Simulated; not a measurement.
According to plane-wave PAW HSE06, SrFeO3 in the cubic perovskite structure (Pm-3m) relaxes to a = 3.834 Å. Sr has 12 nearest neighbours from 2.71 Å (cuboctahedral); Fe has 6 nearest neighbours from 1.92 Å (octahedral).

Electronic character: metallic (no gap). The magnetic state found is ferromagnetic. The net moment is 0.80 μB per atom.

The bulk modulus is 166 GPa. Bader charges are Sr +1.64, Fe +1.98, O -1.21 e.

The workflow started from a Materials Project entry (that database holds measured and hypothetical structures alike); the Crystallography Open Database copy checked does not list it. Whether it is the stable phase at ambient conditions was not checked. Symmetry was held in the HSE06 relaxation; whether a distortion lowers the energy is not shown. Magnetic state: ferromagnetic, chosen from 4 collinear starts compared on coarse meshes with r²SCAN (ties went to the first, and starts can fall back to one state), not a proven ground state. Other orbital occupations within this spin state were not tried. For itinerant 3d metals, meta-GGAs of the SCAN family and hybrids are commonly reported to give too large moments. The hybrid run found no gap, on a coarse k-mesh. Scalar-relativistic: spin–orbit coupling is off unless named, which matters more the heavier the elements.

Potentials: the later of the program's two PAW sets.
